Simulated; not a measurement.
Input:

Input:
```yaml
crystal:
  lattice:
    - [0.0, 3.8055420367, 3.8055420367]
    - [3.8055420367, 0.0, 3.8055420367]
    - [3.8055420367, 3.8055420367, 0.0]
  atoms:
    - { symbol: Zr, position: [0.75, 0.75, 0.75] }
    - { symbol: Zr, position: [0.5, 0.5, 0.5] }
    - { symbol: Mo, position: [0.125, 0.625, 0.125] }
    - { symbol: Mo, position: [0.125, 0.125, 0.125] }
    - { symbol: Mo, position: [0.625, 0.125, 0.125] }
    - { symbol: Mo, position: [0.125, 0.125, 0.625] }
kpoints:
  mp_grid: { grid: [9, 9, 9] }
basis: { xc_grid: 2 }
hamiltonian:
  xc: pbe
  pseudopotentials: { kind: paw }
scf:
  occupations: { method: gaussian, width: 0.1 }
checkpoint: { read: metal.run }
output: { bader: true, populations: true }
```

Output (shortened):

```
Pseudopotentials: kind: paw
Pseudopotential: Zr, paw, valence charge 12
Pseudopotential: Mo, paw, valence charge 14
Functional definition: PBE
Crystal: 6 atoms, lattice volume = 110.225 Å³
Basis set: ecut = 420 eV, 2109 PW (Γ), exchange–correlation on 72×72×72 points (8 copies of the dense FFT grid, shifted against one another)
Bands: 48, of which v1, the nominal top of the filled ones, is band 40 counted from 1 (39 counted from 0)
Symmetry: 48 space group operations
Space group: Fd-3m (ITA 227), of the structure as read, at distance tolerance 4.8e-5 Å
k-points: 35 of 729
Initial density: read from a saved state, or passed on in memory by an earlier SCF of this step, an earlier step, the calling program or the single point that …
Stability of the state it starts from, as read at its close in the unpolarized treatment …
Initial wavefunctions: pseudopotential atomic-orbital guess
Eigensolver: davidson
Functional: x = pbe(κ = 0.804, μ = 0.2195149727645171), c = pbe(β = 0.06672455060314922)
iter 1 solved again at ethr=1.14e-7 eV; its pass at ethr=3.10e-3 eV (dr2=9.09e-5 eV) is discarded
SCF iter   1: F=—  HF=-28192.589252 eV  |F-HF|=—  |Δ(HF+E_count)|=         —  Δρ=4.72e-7  dr2=1.08e-10  ethr=1.14e-7  ⟨swp⟩=3.1  Hψ=9604  notcnv=0
all-band conjugate gradients solve this SCF's bands
preconditioner: auto → Kerker (q_TF=auto, 2.586 Å⁻¹)
SCF iter   2: F=-28192.589252 eV  HF=-28192.589252 eV  |F-HF|=7.28e-12  |Δ(HF+E_count)|=   1.20e-7  Δρ=2.30e-7  dr2=2.51e-11  ethr=1.00e-12  ⟨swp⟩=6.7  Hψ=6196  notcnv=0
SCF 1 converged in 2 iterations: F = -28192.589252 eV  dr2 = 2.51e-11
SCF converged after 2 iterations
Free energy (F): -28192.589252 eV
Harris-Foulkes:  -28192.589252 eV  (|F-HF|=7.28e-12)
Internal energy: -28192.569703 eV  (E = F + TS)
E sigma→0 (E₀):  -28192.579477 eV
Entropy (-TS):   -0.019548 eV (-3.258 meV/atom)
Fermi energy:    17.414550 eV
--- Per-component energies (eV) ---
  E_band       = -502.596135
  E_kinetic    = 2426.947050
  E_local      = -4966.145460  (includes V_loc(G=0)·N_el)
  E_nonlocal   = 730.705713
  E_hartree    = 1669.767452
  E_xc         = -1056.695829
  E_vxc        = -1297.030386  (∫ρ·V_xc dr)
  E_paw        = -18712.882816  (= ΣΔE_a)
  E_vpaw       = -736.607955  (= ΣTr[D̂ρ^β])
  E_aug_tail   = 0.000221  (compensation charges beyond the density's cutoff)
  E_ewald      = -8284.266034
  E_smearing   = -0.019548  (= −TS)
  E_closure    =  0.000000  (closes the sum)
  Σ components = -28192.589252   (vs F -28192.589252, Δ=0.00e0)
  [band-id]    e_kinetic+e_local+e_nonlocal+2·e_hartree+e_vxc+e_vpaw+e_augmentation_tail = -502.595913   (vs E_band -502.596135, Δ=2.22e-4)
--- Band table (eV; the first three rows and the last of 35) ---
  k-point 0: bands = ["-43.2933", "-43.0275", "-43.0275", "-43.0275", "-31.0733", "-31.0076", "-18.3995", "-17.6349", "-17.6349", "-17.6349", "-17.3908", "-17.3908", "-16.8004", "-16.8004", "-16.8004", "-16.6337", "-16.6337", "-16.6337", "-9.1824", "-9.1824", "-9.1824", "-8.9604", "-8.9604", "-8.9604", "11.1972", "12.2925", "13.6221", "13.6221", "13.6221", "14.7686", "14.7686", "14.7686", "15.0497", "15.0497", "16.8960", "16.8960", "17.7866", "17.7866", "17.7866", "18.2321", "18.2321", "18.2321", "18.7483", "18.7483", "19.2086", "19.2086", "19.2086", "20.6952"]
  k-point 1: bands = ["-43.2874", "-43.0336", "-43.0275", "-43.0275", "-31.0720", "-31.0090", "-18.3688", "-17.6262", "-17.6205", "-17.6205", "-17.3840", "-17.3840", "-16.8180", "-16.8180", "-16.8004", "-16.6793", "-16.6399", "-16.6399", "-9.1832", "-9.1832", "-9.1781", "-8.9663", "-8.9590", "-8.9590", "11.3363", "12.3981", "13.6718", "13.6954", "13.6954", "14.6556", "14.7984", "14.7984", "15.1033", "15.1033", "16.8901", "16.8901", "17.5491", "17.6320", "17.6320", "18.2412", "18.2616", "18.2616", "18.7300", "18.7300", "19.1825", "19.2650", "19.2650", "19.9657"]
  k-point 2: bands = ["-43.2712", "-43.0505", "-43.0275", "-43.0275", "-31.0681", "-31.0132", "-18.2866", "-17.5951", "-17.5850", "-17.5850", "-17.3583", "-17.3583", "-16.8739", "-16.8739", "-16.8080", "-16.8003", "-16.6516", "-16.6516", "-9.1850", "-9.1850", "-9.1710", "-8.9772", "-8.9555", "-8.9555", "11.7266", "12.6785", "13.7897", "13.8898", "13.8898", "14.4293", "14.8896", "14.8896", "15.2698", "15.2698", "16.8236", "16.8236", "16.9706", "17.2947", "17.2947", "18.2327", "18.3077", "18.3077", "18.6586", "18.6586", "19.1181", "19.1229", "19.4083", "19.4083"]
  k-point 34: bands = ["-43.1795", "-43.1442", "-43.0277", "-43.0277", "-31.0456", "-31.0367", "-17.8458", "-17.6916", "-17.4250", "-17.3836", "-17.2711", "-17.2387", "-17.1290", "-17.1155", "-16.9750", "-16.9013", "-16.7849", "-16.7513", "-9.2182", "-9.2092", "-9.0864", "-9.0537", "-8.9329", "-8.9283", "13.7069", "14.0049", "14.0478", "14.0938", "14.7364", "15.0758", "15.0865", "15.1783", "15.4374", "15.5810", "15.6745", "16.0264", "16.2952", "16.4711", "16.7945", "16.8424", "16.9456", "17.5195", "18.1435", "18.1727", "19.5146", "19.5738", "19.8053", "19.9477"]
  band table: 48 of 48 bands, residual norms ≤ 1.0e-3 eV
--- Löwdin populations: 6 sites ---
  site symbol       q [e]
     0     Zr     11.6483
     1     Zr     11.6483
     2     Mo     14.0673
     3     Mo     14.0673
     4     Mo     14.0673
     5     Mo     14.0673
  spilling = 0.005429 (of n_electrons = 80.000000)
--- Bader charges: 6 sites ---
  site symbol  charge [e]  shift [e]
     0     Zr      1.2763     0.0000
     1     Zr      1.2762     0.0000
     2     Mo     -0.6381     0.0000
     3     Mo     -0.6381     0.0000
     4     Mo     -0.6381     0.0000
     5     Mo     -0.6381     0.0000
  shift: an alarm, by how much a part of what the PAW files miss would move the charge. Where it is large, compare
  with a run on PAW files of another source; a small one proves nothing
  estimated error of the sums over rays = 4.0e-4 e
```

Cost: roughly 40 core-seconds on shared cores.

The first step of the workflow began from a Materials Project structure, measured or hypothetical; the Crystallography Open Database files this formula in space group No. 227, but the cells were not matched. Its standing as an ambient phase is unchecked. The cell was relaxed with PBE under the symmetry of its start; of distortions, only those at the zone centre were tested. No spin polarisation was allowed. Scalar-relativistic: spin–orbit coupling is off unless named, which matters more the heavier the elements.

Potentials: the later of the program's two PAW sets.

The program is a plane-wave DFT code.
